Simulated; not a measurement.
The relaxed structure here is a generated cell of InP: the first start was made by a random draw of sites in a space group, and the end was not matched to a known phase here, so it may be hypothetical. Known forms of InP include space group No. 216.

A relaxed structure of InP. Space group Pmm2 (No. 25). Level of theory: r2SCAN (plane waves to 500 eV, PAW, scalar-relativistic).

```cif
data_In2P2
_chemical_formula_sum 'In2 P2'
_space_group_name_H-M_alt 'Pmm2'
_space_group_IT_number 25
_space_group_name_Hall 'P 2 -2'
_cell_length_a 3.93626
_cell_length_b 5.09044
_cell_length_c 4.79751
_cell_angle_alpha 90.000
_cell_angle_beta 90.000
_cell_angle_gamma 90.000
loop_
_space_group_symop_operation_xyz
  'x, y, z'
  '-x, -y, z'
  '-x, y, z'
  'x, -y, z'
loop_
_atom_site_label
_atom_site_type_symbol
_atom_site_symmetry_multiplicity
_atom_site_Wyckoff_symbol
_atom_site_fract_x
_atom_site_fract_y
_atom_site_fract_z
_atom_site_occupancy
In1 In 1 c 0.50000 0.00000 0.92326 1
In2 In 1 d 0.50000 0.50000 0.28655 1
P1 P 2 g 0.00000 0.29082 0.65314 1
```

- Volume per atom: 24.03 Å³
- Density: 5.04 g/cm³
- Band gap: zero (metallic)
- Density of states at the Fermi level: about 0.35 states/eV/atom (0.05 eV Fermi–Dirac broadening, 12×9×10 k-mesh)
- Shortest distances: P–P 2.13 Å; In–P 2.78 Å; In–In 3.08 Å
- k-mesh: 12×9×10

Band energies at high-symmetry points (eV from the Fermi level; labels of this space group; no spin-orbit coupling), from −5 eV up to 2.1 eV:

```
point                                        energies
-----  ----------------------------------------------
Γ         -4.96 -3.85 -3.23 -0.07 1.20 1.41 1.66 1.82
X                   -3.30 -2.60 -2.21 -1.61 0.64 0.90
S              -2.86 -1.35 -1.17 -0.35 0.42 1.32 1.73
Y      -4.42 -3.63 -3.22 -2.47 -1.47 -1.42 -0.86 1.75
Z                    -2.85 -2.00 -1.17 0.17 1.22 1.68
U                          -4.40 -1.60 0.27 0.85 0.95
R                       -4.12 -3.83 -2.60 -2.31 -1.29
T               -2.21 -1.93 -0.67 0.75 1.52 1.60 1.99
```

No spin polarisation in the result.

The run could not lower the symmetry of its start; a shaken copy of this end point relaxes with r2SCAN to C2/m (No. 12), 0.16 eV/atom lower.
